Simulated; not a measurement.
Crystals of one structure type (cubic perovskite), relaxed and computed with PBEsol (plane waves, PAW); HSE06 gaps on those cells.

| crystal | a (Å) | gap (eV) | Θ_D (K) | K_Hill (GPa) | HSE06 gap (eV) | G_Hill (GPa) |
|---|---|---|---|---|---|---|
| CsCdF3 | 4.462 | 3.23 | 274 | 62.4 | 5.44 | 26.1 |
| CsHgF3 | 4.571 | 0.53 | 201 | 57.8 | 2.43 | 17.4 |
| CsPbF3 | ___ | ___ | ___ | ___ | ___ | ___ |
| CsPbI3 | 6.238 | 1.18 | 112 | 17.3 | 1.67 | 7.5 |

Fill in the missing entries.


- CsPbF3, a (Å): 4.815
- CsPbF3, gap (eV): 2.62
- CsPbF3, Θ_D (K): 203
- CsPbF3, K_Hill (GPa): 44.5
- CsPbF3, HSE06 gap (eV): 3.75
- CsPbF3, G_Hill (GPa): 17.4

Not the usual ambient phase: CsPbI3, cubic perovskite. Standing as an ambient phase not checked: CsCdF3, cubic perovskite; CsHgF3, cubic perovskite; CsPbF3, cubic perovskite. All cells were relaxed under the symmetry of their starts (and spin orders); stability against distortions was not tested throughout. Spin–orbit coupling is left out wherever it is not named.

Potentials: the later of the program's two PAW sets.
